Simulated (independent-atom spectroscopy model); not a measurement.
## Electron backscattering and penetration of Tb₂FeSi₂

Material: Tb₂FeSi₂, density 7.42 g/cm³ (from a cell in the Crystallography Open Database). Monte Carlo simulation with 6000 electron tracks, free-atom Dirac elastic cross sections and the Joy-Luo stopping power; no straggling, secondaries or channelling.

Beam tilt 45° from the normal.

| beam (keV) | backscatter coefficient | mean exit energy / beam energy | depth holding 99 % of tracks (nm) | median deposition depth (nm) | radius holding 90 % of exits (nm) |
| --- | --- | --- | --- | --- | --- |
| 3 | 0.44 | 0.74 | 67 | 18 | 37 |
| 20 | 0.50 | 0.78 | 1200 | 330 | 670 |
| 30 | 0.50 | 0.78 | 2300 | 630 | 1400 |

Run: 1.6 s of CPU time on 1 thread of Intel(R) Xeon(R) Processor @ 2.60GHz (shared host), peak memory 0.87 GiB.
